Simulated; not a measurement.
SiC (4H polytype, P6_3mc) at seven volumes, DFT-r²SCAN with PAW potentials, shape and atoms relaxed at each. One row is withheld.

```
V (Å³/atom)  P (GPa)  gap on the k-mesh (eV)
-----------  -------  ----------------------
9.404          25.76                    2.63
9.714          15.89                    2.62
10.024          7.36                    2.61
10.334          0.00                    2.60
10.644         -6.36                    2.58
10.954        -11.85                    2.56
11.264             ?                       ?
```

Problem. Fit the shown pressures and predict the withheld one.

Solution. P = (3/2)B₀(x^(7/2) − x^(5/2))[1 + (3/4)(B′ − 4)(x − 1)] with x = (V₀/V)^(2/3). Least squares on the six rows gives V₀ = 10.334 Å³/atom, B₀ = 228 GPa, B′ = 3.86. At V = 11.264, x = 0.9442 and P = -16.64 GPa. The run itself gave -16.58 GPa.

Problem. Do the same for the gap.

Solution. A parabola in y = ln(V/V₀) gives E_g = 2.60 + (-0.5)y + (-2)y² eV; at y = 0.0862 that is 2.54 eV. The run gave 2.54 eV.

Symmetry was held in the r²SCAN relaxation; phonons on a q-mesh show no instability.

Potentials: the earlier of the program's two PAW sets. The files were generated under PBE; for other functionals the program regenerates the frozen cores, and for LDA and PBEsol the local potential too.
